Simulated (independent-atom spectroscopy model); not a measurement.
Simulated ion backscattering from a thin film (Rutherford cross sections with L'Ecuyer screening, mean atomic weights, no energy loss or resonances); ideal resolution, and atoms about as light as the ion give no peak. Conditions: 1.5 MeV ⁴He ions, scattering angle 150°.

Question: Every element of the compound shows at least one peak. Which elements are present, and in what ratio?

```
energy (keV)  relative intensity
         577                37.1
         878                30.6
        1032                63.6
        1142               100.0
```

In this model the signal per atom, relative to the largest, is 0.0927 for the peak at 577, 0.306 for the peak at 878, 0.636 for the peak at 1032, 1.00 for the peak at 1142.

Answer: CaMnSiO₄. Assignments: 577 O, 878 Si, 1032 Ca, 1142 Mn. Intensity over signal per atom gives O 37.1/0.0927 ≈ 400, Si 30.6/0.306 ≈ 100, Ca 63.6/0.636 ≈ 100, Mn 100.0/1.00 ≈ 100, in the ratio 4 : 1 : 1 : 1.
